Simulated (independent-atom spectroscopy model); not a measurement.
## K₂CrF₆: microprobe k-ratios

Material: K₂CrF₆, density 3.034 g/cm³ (from a DFT-relaxed cell). k-ratios are calculated against notional pure-element standards by Monte Carlo with 8000 tracks; absorption is included, secondary fluorescence is not, and H to Be give no line. Absorption of lines under 1 keV comes from tables that are poor there, so their k-ratios are uncertain by tens of per cent; lines near an edge of the matrix are ill-defined too.

Input settings:

```yaml
task: "epma"
elements: ["K", "Cr", "F"]
counts: [2, 1, 6]
density: 3.034   # g/cm^3
beam_energy: 15.0   # keV
take_off_angle: 40   # deg
```

Beam 15 keV at normal incidence, take-off angle 40°.

| line | mass share (%) | k-ratio | k / mass fraction | escaping fraction | mean depth (nm) |
| --- | --- | --- | --- | --- | --- |
| K Kα | 32.0 | 0.308 | 0.96 | 0.94 | 550 |
| Cr Kα | 21.3 | 0.188 | 0.88 | 0.96 | 470 |
| F Kα | 46.7 | 0.149 | 0.32 | 0.23 | 650 |

Run: 0.67 s of CPU time on 1 thread of Intel(R) Xeon(R) Processor @ 2.60GHz (shared host), peak memory 0.87 GiB. The time includes the standards where they had not yet been cached.
